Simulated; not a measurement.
## Notes on a calculation: BiF3-type PaH3

Level of theory: DFT, PBEsol, scalar-relativistic, collinear spin; plane waves to 420 eV with PAW datasets, 10×10×10 k-mesh, Gaussian smearing of 0.05 eV. The datasets are the program's generated set soft_2.

The cell came from substitution into a structure type; whether the compound takes it is for experiment to say.

Starting cell:

```
Pa H
1.0
     0.00000    2.92744    2.92744
     2.92744    0.00000    2.92744
     2.92744    2.92744    0.00000
Pa H
1 3
Cartesian
  0.0000 0.0000 0.0000
  2.9274 2.9274 2.9274
  1.4637 1.4637 1.4637
  4.3912 4.3912 4.3912
```

Starting moments (μB, in the order of the atoms): 2.0, 0.0, 0.0, 0.0.

The first steps of the search for zero pressure:

| run | level | k-mesh | kind | V (Å³/atom) | P (GPa) | gap on the mesh (eV) | largest moment (μB) |
| --- | --- | --- | --- | --- | --- | --- | --- |
| 1 | PBEsol | 6×6×6 | fixed cell | 12.54 | -21.2 | metal | 1.25 |
| 2 | PBEsol | 6×6×6 | fixed cell | 11.92 | -20.0 | metal | 1.20 |

Q: At which volume does PBEsol reach zero pressure?

A: About 9.0 Å³/atom, about 28 % under the start.

The steps that followed:

| run | level | k-mesh | kind | V (Å³/atom) | P (GPa) | E − E(final) (meV/atom) | gap on the mesh (eV) | largest moment (μB) |
| --- | --- | --- | --- | --- | --- | --- | --- | --- |
| 3 | PBEsol | 6×6×6 | fixed cell | 11.32 | -18.2 | – | metal | 1.16 |
| 4 | PBEsol | 6×6×6 | fixed cell | 10.75 | -15.7 | – | metal | 1.11 |
| 5 | PBEsol | 6×6×6 | fixed cell | 10.22 | -12.4 | – | metal | 1.07 |
| 6 | PBEsol | 6×6×6 | fixed cell | 9.71 | -8.1 | – | metal | 1.03 |
| 7 | PBEsol | 6×6×6 | fixed cell | 9.22 | -3.4 | – | metal | 0.84 |
| 8 | PBEsol | 6×6×6 | fixed cell | 8.94 | 0.2 | – | metal | 0.80 |
| 9 | PBEsol | 10×10×10 | fixed cell | 8.94 | 0.4 | 0.0 | metal | 0.90 |
| 10 | PBEsol | 10×10×10 | fixed cell | 8.98 | -0.1 | 0.0 | metal | 0.91 |

The final structure (symmetry read at 0.01 Å). The structure is cubic, space group Fm-3m (No. 225). Conventional cell: a = 5.237 Å, b = 5.237 Å, c = 5.237 Å, α = 90.00°, β = 90.00°, γ = 90.00°. Pa (site symmetry m-3m) has 8 H at 2.27 Å as nearest neighbours. H (site symmetry m-3m) has 8 H at 2.27 Å as nearest neighbours. Around H (site symmetry -43m) lie 4 Pa at 2.27 Å and 4 H at 2.27 Å. (Shells end 15 % past the nearest neighbour.)

At the final geometry the gap, band path included, is zero (metallic) and the site spin moments are Pa 0.91; H 0.09 μB. The equation of state gives B0 = 126 GPa and B0′ = 4.2. Against the elements' standard states, run alike and uncorrected, the formation energy is -0.28 eV/atom. The runs in the table took roughly 0.6 core-minutes.

Scalar-relativistic only: spin–orbit splittings of the heavy atoms' levels are missing. The run wasn't fully tested for a lower electronic state. Site moments are of spin, integrated over atomic spheres. Only parallel moments were tried, so the real magnetic order may be another.
